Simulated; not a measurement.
Relaxed-ion elastic tensor of GdN (rock salt, Fm-3m) in GPa (Voigt order), plane-wave PAW PBEsol; density 9.54 g/cm³, 14.91 Å³ per atom.

```
 316  80.5  80.5   0.0   0.0   0.0
80.5   316  80.5   0.0   0.0   0.0
80.5  80.5   316   0.0   0.0   0.0
 0.0   0.0   0.0   107   0.0   0.0
 0.0   0.0   0.0   0.0   107   0.0
 0.0   0.0   0.0   0.0   0.0   107
```

**Question.** Is the crystal mechanically stable?

**Answer.** Yes: the smallest eigenvalue of C is 107 GPa.

**Question.** Work out the Voigt, Reuss and Hill averages.

**Answer.** K_V = 159, K_R = 159, K_H = 159; G_V = 111, G_R = 111, G_H = 111 GPa.

**Question.** Give Young's modulus, Poisson's ratio, Pugh's ratio and the universal anisotropy index.

**Answer.** E = 9KG/(3K + G) = 270 GPa; ν = 0.22; K/G = 1.43 (brittle by the Pugh limit of 1.75); A_U = 5G_V/G_R + K_V/K_R − 6 = 0.01.

**Question.** Estimate the sound speeds and the Debye temperature.

**Answer.** v_l = √((K + 4G/3)/ρ) = 5670 m/s, v_t = √(G/ρ) = 3410 m/s, mean 3770 m/s; Θ = (h/k)(3n/4πV)^(1/3) v_m = 456 K.

Symmetry was held in the PBEsol relaxation. Spin order of the final state: ferromagnetic, chosen from 3 collinear starts compared on coarse meshes (ties went to the first, and starts can fall back to one state), not a proven ground state. The 4f shell is in the valence, and the state reached may lie above the lowest one. No Hubbard U is applied. As this level gives no gap, shear constants depend on the k-mesh and smearing (Fermi–Dirac, 0.1 eV here). Scalar-relativistic: spin–orbit coupling is off unless named, which matters more the heavier the elements.

Potentials: the later of the program's two PAW sets.
